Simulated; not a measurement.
F (C2/c) was relaxed and computed twice (plane waves, PAW), once with PBE and once with PBE+D3(BJ).

```json
[
 {"": "cell", "run 1": "a = 6.1001 Å, b = 3.7519 Å, c = 6.8825 Å, α = γ = 90.00°, β = 93.04°", "run 2": "a = 5.6846 Å, b = 3.6130 Å, c = 6.7631 Å, α = γ = 90.00°, β = 92.87°"},
 {"": "gap (eV)", "run 1": "3.13", "run 2": "3.05"}
]
```

### Question
Which run used which functional?

### Answer
Run 1 is PBE, run 2 is PBE+D3(BJ).

Gas or liquid at ambient conditions: F, C2/c (F on 8f). Weakly bound layers, chains or molecules computed without a dispersion correction, so cells and soft constants are ill determined: F, C2/c (F on 8f) with PBE. All cells were relaxed under the symmetry of their starts (and spin orders); stability against distortions was not tested throughout.

Potentials: the later of the program's two PAW sets.

The program is a plane-wave DFT code.
